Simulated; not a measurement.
PbI2:
```yaml
crystal:
  lattice:
    - [2.29695, 1.32615, 14.28373]
    - [-2.29695, 1.32615, 14.28373]
    - [0.00000, -2.65229, 14.28373]
  atoms:
    - { symbol: Pb, position: [0.00000, 0.00000, 0.00000] }
    - { symbol: Pb, position: [0.50000, 0.50000, 0.50000] }
    - { symbol: I, position: [0.87698, 0.87698, 0.87698] }
    - { symbol: I, position: [0.12302, 0.12302, 0.12302] }
    - { symbol: I, position: [0.71031, 0.71031, 0.71031] }
    - { symbol: I, position: [0.28969, 0.28969, 0.28969] }
```

Relaxed with r²SCAN+D4. Special points in fractions of this cell's reciprocal vectors: Γ (0.000, 0.000, 0.000); T (0.500, 0.500, 0.500); H2 (0.828, 0.172, 0.500); H0 (0.500, -0.172, 0.172); L (0.500, 0.000, 0.000); S0 (0.336, -0.336, 0.000); S2 (0.664, 0.000, 0.336); F (0.500, 0.000, 0.500).

Task: List the band energies nearest the valence-band maximum at these points for r²SCAN+D4 in a plane-wave PAW code.

Result: In eV from the valence-band maximum; about four levels below and three above (degenerate sets whole), none deeper than 8.9 eV; points with the same levels are listed once.

```csv
k,below,above
Γ,-0.75 -0.75 -0.74 0.00,2.68 2.86 3.56 3.56
T,-0.81 -0.81 -0.80 -0.80 -0.28 -0.25,2.76 2.77 3.60 3.60
H2,-1.05 -0.97 -0.34 -0.23,3.92 3.96 4.31
L,-0.93 -0.92 -0.78 -0.74,3.49 3.50 4.25
S0,-1.05 -0.96 -0.34 -0.23,3.93 3.95 4.30
F,-1.09 -0.79 -0.61 -0.47,3.27 3.57 4.07
```

Space group R-3m. The first step of the workflow began from a Materials Project structure, measured or hypothetical; the Crystallography Open Database files this formula in space group No. 166, but the cells were not matched. It is not the phase usual at ambient conditions (space group No. 164). The cell was relaxed with r²SCAN+D4 under the symmetry of its start; whether a distortion lowers the energy is not shown. Spin–orbit coupling is left out wherever it is not named.

Potentials: the later of the program's two PAW sets.
